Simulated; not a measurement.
# Fields on a plane of KNbO3 (cubic perovskite)

```yaml
crystal:
  lattice:
    - [3.98649, 0.00000, 0.00000]
    - [0.00000, 3.98649, 0.00000]
    - [0.00000, 0.00000, 3.98649]
  atoms:
    - { symbol: K, position: [0.00000, 0.00000, 0.00000] }
    - { symbol: Nb, position: [0.50000, 0.50000, 0.50000] }
    - { symbol: O, position: [0.00000, 0.50000, 0.50000] }
    - { symbol: O, position: [0.50000, 0.50000, 0.00000] }
    - { symbol: O, position: [0.50000, 0.00000, 0.50000] }
```

The slice is a {110} plane (indices of the conventional cell) through the point (0.000, 0.000, 0.000) (fractional), spanned by u = [100] and v = [011] in vectors of this cell: u (3.99 Å) and v (5.64 Å, at 90° to u). It covers one period; positions are fractions (u, v).

Atoms on it: K at (0.00, 0.00); Nb at (0.50, 0.50); O at (0.00, 0.50).

These are PBEsol (plane waves to 420 eV, PAW, scalar-relativistic) values and carry that method's errors. k mesh 8×8×8. Near the nuclei the fields are pseudised (PAW); where an atom keeps semicore shells as valence, they peak there. KNbO3 is run without spin polarisation. KNbO3 was relaxed with its symmetry unable to fall. This is a high-temperature form of KNbO3.

```
|xxxxxxxx00004477889999998877440000xxxxxx|
|xxxxxxxx00115577889999998877551100xxxxxx|
|xxxxxx000044668899999999998866440000xxxx|
|0000000033557788999999999988775533000000|
|0000224455777788889999998888777755442200|
|4455556677777777777777777777777777665555|
|7777777777776666555544555566667777777777|
|8888888877664433110000001133446677888888|
|8888888866441100000000000000114466888888|
|6677776655110000000000000000001155667777|
|xxxxxx4422000000xxxxxxxxxx0000002244xxxx|
|xxxxxxxx000000xxxxxxxxxxxxxx000000xxxxxx|
|xxxxxxxx000000xxxxxxxxxxxxxx000000xxxxxx|
|xxxxxxxxxx00xxxxxxxxxxxxxxxxxx00xxxxxxxx|
|xxxxxxxx000000xxxxxxxxxxxxxx000000xxxxxx|
|xxxxxxxx000000xxxxxxxxxxxxxx000000xxxxxx|
|xxxxxx4422000000xxxxxxxxxx0000002244xxxx|
|6677776655110000000000000000001155667777|
|8888888866441100000000000000114466888888|
|8888888877664433110000001133446677888888|
|7777777777776666555544555566667777777777|
|4455556677777777777777777777777777665555|
|0000224455777788889999998888777755442200|
|0000000033557788999999999988775533000000|
|xxxxxx000044668899999999998866440000xxxx|
|xxxxxxxx00115577889999998877551100xxxxxx|
|xxxxxxxx00004477889999998877440000xxxxxx|
|xxxxxxxxxx0044778899999988774400xxxxxxxx|
```
Scale: ten equal steps from 1.00 (start of '0') to 9.73 (end of '9'), in the order '0123456789'. Values: electrostatic potential energy of an electron, from the cell's mean, in eV. The map has 20 points along u (two characters each, u = 0 at the left) and 28 along v (v = 0 in the bottom row). Points within 0.8 Å of a nucleus are blanked (x), as the pseudised field means little there. Values under 1 eV are set to 1. The zero, the cell's mean, hangs on the PAW cores.

```
|xxxx9999997722000000000000002277999999xx|
|9999999999551100000000000000115599999999|
|9999999977330000000000000000003377999999|
|9999997733000000000000000000000033779999|
|7766552200000000000000000000000000225566|
|1111000000000000000000000000000000000011|
|0000000000000000000000000000000000000000|
|1111111100000000000000000000000000111111|
|6666553311000000111122111100000011335566|
|8888886633110022446666664422001133668888|
|9999998844112255888888888855221144889999|
|8888998855223388998877889988332255889988|
|xxxx88996622558888xxxxxx88885522669988xx|
|xxxxxx9966225588xxxxxxxxxx8855226699xxxx|
|xxxx88996622558888xxxxxx88885522669988xx|
|8888998855223388998877889988332255889988|
|9999998844112255888888888855221144889999|
|8888886633110022446666664422001133668888|
|6666553311000000111122111100000011335566|
|1111111100000000000000000000000000111111|
|0000000000000000000000000000000000000000|
|1111000000000000000000000000000000000011|
|7766552200000000000000000000000000225566|
|9999997733000000000000000000000033779999|
|9999999977330000000000000000003377999999|
|9999999999551100000000000000115599999999|
|xxxx9999997722000000000000002277999999xx|
|xxxxxx999988330000000000000033889999xxxx|
```
Scale: ten equal steps from 0.01 (start of '0') to 0.88 (end of '9'), in the order '0123456789'. Values: electron localisation function (ELF). The map has 20 points along u (two characters each, u = 0 at the left) and 28 along v (v = 0 in the bottom row). Points within 0.4 Å of a nucleus are blanked (x), as the pseudised field means little there.

- Density on the Nb–O line (1.99 Å) at its density minimum, 1.0 Å from Nb = 0.84 e/Å³
- ELF at that point = 0.3
